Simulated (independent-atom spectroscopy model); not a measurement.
## Angle-resolved photoemission from 0.87 nm LiNbO₃ on Si

Simulated: angle-resolved photoelectron peak ratio of a uniform film on a substrate, with effective attenuation lengths from TPP-2M inelastic mean free paths (nominal band gaps) corrected for elastic scattering by the single-scattering albedo, Dirac-Hartree-Slater cross sections, magic-angle geometry in the dipole approximation. Angles are from the surface normal. Film LiNbO₃ (4.24 g/cm³) on Si (2.33 g/cm³), photon energy 1486.7 eV, peaks O 1s (film) and Si 2s (substrate).

Attenuation lengths: 1.73 nm for the film peak in the film, 2.30 nm for the substrate peak in the film and 2.75 nm in the substrate.

The ratio is R = R∞·[1 − exp(−d/(L_f cos θ))]/exp(−d/(L_s cos θ)), with L_f and L_s the first two lengths and R∞ = 1.990 the ratio of the bulk signals, which holds the third.

```
emission angle (°)  film/substrate ratio
                 0                  1.15
                10                  1.17
                20                  1.23
                30                  1.36
                40                  1.57
                45                  1.73
                50                  1.95
                55                  2.25
```
